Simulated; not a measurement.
GaSb:
```
GaSb
1.0
    0.00000     2.84805     2.84805
    2.84805     0.00000     2.84805
    2.84805     2.84805     0.00000
Sb Ga
1 1
Cartesian
  0.00000   0.00000   0.00000
  2.84805   2.84805   2.84805
```

Relaxed with PBEsol. Special points in fractions of this cell's reciprocal vectors: Γ (0.000, 0.000, 0.000); X (0.500, 0.000, 0.500); U (0.625, 0.250, 0.625); K (0.375, 0.375, 0.750); L (0.500, 0.500, 0.500); W (0.500, 0.250, 0.750).

### Question
List the band energies nearest the Fermi level at these points for PBEsol in a plane-wave PAW code.

### Answer
In eV from the Fermi level; about four levels below and three above (degenerate sets whole), none deeper than 8.9 eV; points with the same levels are listed once.

| k | below | above |
|---|---|---|
| Γ | – | 0.14 0.14 0.14 0.14 |
| X | -5.35 -3.93 -2.51 -2.51 | 2.90 9.18 9.18 |
| U | -6.15 -4.79 -1.84 -0.73 | 5.34 6.35 7.40 |
| L | -7.61 | 0.48 0.48 2.16 2.16 |
| W | -8.63 -5.95 -4.27 -4.27 | 2.26 3.37 6.76 6.76 |

Space group Fm-3m (rock salt). The start of the workflow was typed in or built on a structure type; neither database checked (COD, Materials Project) lists it. It is not the phase usual at ambient conditions (space group No. 216). The cell was relaxed with PBEsol under the symmetry of its start; of distortions, only those at the zone centre were tested. Spin–orbit coupling is left out wherever it is not named.

Potentials: the earlier of the program's two PAW sets. The files were generated under PBE; for other functionals the program regenerates the frozen cores, and for LDA and PBEsol the local potential too.
